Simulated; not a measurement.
A short materials screen. A metal film that reacts with Ge consumes substrate; on a shallow junction the depth consumed per thickness of contact matters as much as the driving force.

NiGe serves as the reference. 10 nm of metal is deposited and fully reacted. All products have no gap at this level.

Methods, by column: volume per atom: r²SCAN, relaxed cell; metal volume, Ge volume: r²SCAN, the element in its room-temperature structure; ΔH_f: r²SCAN, 0 K, against the elements in the same set-up, no fitted corrections.

Not checked to be the ambient phase: Fe3Ge (P6₃/mmc, hP8). No claim is made that these are known or stable phases: Pt2Ge (P-62m, hP9); Ta5Ge3 (I4/mcm, tI32). Over 15 meV/atom above the lowest phase of their formula at hand: Fe3Ge (P6₃/mmc, hP8) (36 meV/atom, r²SCAN). Magnetic states: Fe3Ge (P6₃/mmc, hP8) ferromagnetic, the lowest of the collinear orders tried. Functionals of the SCAN family are commonly reported to give itinerant 3d magnets too large moments and volumes. Run without spin polarisation: NiGe. Spin–orbit coupling is left out unless named. No other phase of the formula is at hand at the same level beside Pt2Ge (P-62m, hP9). ΔH_f counts from the lowest computed solid of each element: Fe (Im-3m, ferromagnetic), Ge (Fd-3m), Ni (Fm-3m, ferromagnetic), Pt (Fm-3m), Ta (Im-3m).

| crystal | Ge atoms per metal atom | V (Å³/atom) | V of the metal (Å³/atom) | V of Ge (Å³/atom) | ΔH_f (eV/atom) |
|---|---|---|---|---|---|
| Pt2Ge (P-62m, hP9) | 0.500 | 15.47 | 15.29 | 22.83 | −0.363 |
| Ta5Ge3 (I4/mcm, tI32) | 0.600 | 16.50 | 18.05 | 22.83 | −0.420 |
| NiGe (Pnma), reference | 1.000 | 13.30 | 10.52 | 22.83 | −0.265 |
| Fe3Ge (P6₃/mmc, hP8) | 0.333 | 12.26 | 11.78 | 22.83 | −0.040 |

Model: Ge consumed = metal thickness × y × V(Ge)/V(metal); product = metal thickness × (1 + y) × V/V(metal); ratio = consumed/product; volume change = product/(metal + consumed) − 1.

**Question.** From the table, find Ge consumed, product thickness, Ge consumed per nm of product and volume change for Fe3Ge (P6₃/mmc, hP8).

**Answer.** 
Ge consumed: 10 × 0.333 × 22.83/11.78 = 6.45 nm; product thickness: 10 × (1 + 0.333) × 12.26/11.78 = 13.87 nm; Ge consumed per nm of product: 6.45/13.87 = 0.47; volume change: 100 × (13.87/(10 + 6.45) − 1) = −16 %.

**Question.** Put the candidates in order of Ge consumed per nm of product, lowest first.

**Answer.** The same steps for every row:

| crystal | Ge consumed (nm) | product thickness (nm) | consumed per nm of product | volume change (%) |
|---|---|---|---|---|
| Pt2Ge (P-62m, hP9) | 7.47 | 15.18 | 0.49 | −13 |
| Ta5Ge3 (I4/mcm, tI32) | 7.59 | 14.63 | 0.52 | −17 |
| NiGe (Pnma), reference | 21.70 | 25.29 | 0.86 | −20 |
| Fe3Ge (P6₃/mmc, hP8) | 6.45 | 13.87 | 0.47 | −16 |

By Ge consumed per nm of product (lowest first): Fe3Ge (P6₃/mmc, hP8) (0.47 ± 0.015), Pt2Ge (P-62m, hP9) (0.49 ± 0.016), Ta5Ge3 (I4/mcm, tI32) (0.52 ± 0.016), NiGe (0.86 ± 0.027). The ± follows from allowances picked for this note (volume per atom 1 %, 3 % for the model), carried to first order and added in quadrature; before rounding, all neighbours lie further apart than their two ± added in quadrature, the first three only narrowly. 3 of the 3 others clearly beat the reference on this figure.

Which phase forms first is kinetic; barrier heights, resistivities and agglomeration are not treated. Phases over 50 meV/atom above the lowest one at hand were not drawn (by r²SCAN where it compared them, else by the largest value; a layered or molecular lowest phase counts only with a dispersion term); other phases could lie lower still. Values belong to the structures named, which need not be the stable ones; other polymorphs differ. Rows were sampled with a lean to familiar crystals, related or not, whatever their agreement with measurement; tables with many equal figures were not kept. Limits of the draw: ΔH_f under −0.03 eV/atom; for ΔH_f, runs without a dispersion term, no Mn, and elements whose lowest cell is their usual one. As a rule kept out of such tables: 4f compounds, open-shell compounds run without a Hubbard term, cells found unstable in the tests at hand, cells close to a higher symmetry, and runs set to a pressure or over 12 % in volume from the crystal's fullest run.
